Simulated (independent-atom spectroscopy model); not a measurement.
# X-ray reflectivity of ZnO / HfN / TiSi₂ / Pt / GaAs

Calculated: specular X-ray reflectivity by Parratt recursion with Névot-Croce roughness and Henke factors; no beam divergence or background; θ is the grazing angle of incidence, not 2θ. Photon energy 8047.8 eV; layers from the top.

```
layer  density (g/cm³)  thickness (nm)  roughness of its top (nm)
  ZnO             5.22            12.3                       0.21
  HfN            12.37            29.8                       0.26
TiSi₂             3.55            3.88                       0.39
   Pt             19.8            2.22                       0.57
 GaAs             5.32       substrate                       0.45
```

(θ (°), log₁₀ R): (0.070, 0.00), (0.090, -0.01), (0.110, -0.01), (0.130, -0.01), (0.150, -0.01), (0.170, -0.01), (0.190, -0.01), (0.210, -0.02), (0.230, -0.02), (0.250, -0.02), (0.270, -0.03), (0.290, -0.03), (0.310, -0.05), (0.330, -0.07), (0.350, -0.10), (0.370, -0.19), (0.390, -0.33), (0.410, -0.38), (0.430, -0.36), (0.450, -0.45), (0.470, -0.73), (0.490, -0.80), (0.510, -0.78), (0.530, -1.33), (0.550, -1.78), (0.570, -1.16), (0.590, -1.27), (0.610, -1.64), (0.630, -1.67), (0.650, -1.76), (0.670, -1.62), (0.690, -1.29), (0.710, -1.25), (0.730, -1.64), (0.750, -2.38), (0.770, -1.52), (0.790, -1.27), (0.810, -1.42), (0.830, -2.00), (0.850, -2.26)

The reflectivity stays below one half from 0.39° on. Away from its ends the grid shows 5 minima deeper than 0.02 in log₁₀ R, and log₁₀ R is -2.3 at 0.85°.
